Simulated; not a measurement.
BeTe:
```xyz
2
Lattice="0.0000 2.7772 2.7772 2.7772 0.0000 2.7772 2.7772 2.7772 0.0000" Properties=species:S:1:pos:R:3 pbc="T T T"
Be     0.0000     0.0000     0.0000
Te     1.3886     1.3886     1.3886
```

Relaxed with plane-wave PAW LDA. Indices refer to the conventional cell of F-43m, a = 5.5544 Å, b = 5.5544 Å, c = 5.5544 Å, α = 90.00°, β = 90.00°, γ = 90.00°.

Problem. Simulate the powder diffraction pattern (Cu Kα, λ = 1.54184 Å; lines above 1 %) up to 2θ = 90°.

Solution. Simulated powder pattern, Cu Kα, λ = 1.54184 Å (kinematic, ideal powder, no thermal factors, no anomalous dispersion; the 30 strongest lines at most, above 1 %, up to 2θ = 90°):

```tsv
2θ (°)	d (Å)	I/Imax (%)	hkl
27.82	3.207	100	(111)
32.23	2.777	46	(200)
46.23	1.964	40	(220)
54.82	1.675	44	(311)
57.47	1.603	12	(222)
67.45	1.389	6.4	(400)
74.46	1.274	18	(331)
76.74	1.242	15	(420)
85.68	1.134	14	(422)
```

The cell was relaxed with LDA under the symmetry of its start. Scalar-relativistic: spin–orbit coupling is off unless named, which matters more the heavier the elements.

Potentials: the earlier of the program's two PAW sets. The files were generated under PBE; for other functionals the program regenerates the frozen cores, and for LDA and PBEsol the local potential too.
